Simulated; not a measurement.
The relaxed structure here is a generated cell of ZrC: the first start was made by placing the elements on the sites of a structure type, and the end was not matched to a known phase here, so it may be hypothetical. Known forms of ZrC include space group No. 225.

The end point of a relaxation of ZrC. Space group P4/mmm (No. 123). All values below come from PBEsol (plane waves to 420 eV, PAW, scalar-relativistic).

```xyz
2
Lattice="3.0190 0.0000 0.0000 0.0000 3.0190 0.0000 0.0000 0.0000 2.6446" Properties=species:S:1:pos:R:3 pbc="T T T"
Zr     0.0000     0.0000     1.3223
C      1.5095     1.5095     0.0000
```

For ZrC, the volume per atom is 12.05 Å³ and the band gap is zero (metallic). The density of states at the Fermi level is about 0.41 states/eV/atom (0.05 eV Fermi–Dirac broadening, 15×15×17 k-mesh) and the shortest distances comes out as C–Zr 2.51 Å; Zr–Zr 2.64 Å; C–C 2.64 Å. The k-mesh is 15×15×17.

Band energies at high-symmetry points (eV from the Fermi level; labels of this space group; no spin-orbit coupling), from −5 eV up to 2.2 eV:

```json
[
 {"point": "Γ", "energies": "-2.26 -2.24 0.41 0.41"},
 {"point": "X", "energies": "-2.23 -1.46 0.59"},
 {"point": "M", "energies": "-2.47 -2.47 -1.33"},
 {"point": "Z", "energies": "-1.91 -1.91 -0.40"},
 {"point": "R", "energies": "-2.95 -1.85 -0.34 1.30 1.34"},
 {"point": "A", "energies": "–"}
]
```

No spin polarisation in the result.

The run could not lose the symmetry of its start: the end is stationary, and may be a saddle point rather than a minimum.
